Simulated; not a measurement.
A starting guess for K:

```yaml
crystal:
  lattice:
    - [-2.61500, 2.61500, 2.61500]
    - [2.61500, -2.61500, 2.61500]
    - [2.61500, 2.61500, -2.61500]
  atoms:
    - { symbol: K, position: [0.00000, 0.00000, 0.00000] }
```

Problem. What pressure does DFT-PBE with PAW potentials find here?

Solution. 0.1 GPa.

Problem. Cell and atoms are relaxed under the start's symmetry. What changes?

Solution. The volume grows by 2.8 % and the energy changes by -1 meV/atom; space group Im-3m. Structure at the end of this first relaxation, on a coarse k-mesh:
```yaml
crystal:
  lattice:
    - [-2.63951, 2.63951, 2.63951]
    - [2.63951, -2.63951, 2.63951]
    - [2.63951, 2.63951, -2.63951]
  atoms:
    - { symbol: K, position: [0.00000, 0.00000, 0.00000] }
```

The cell was relaxed with PBE under the symmetry of its start.

Potentials: the earlier of the program's two PAW sets.
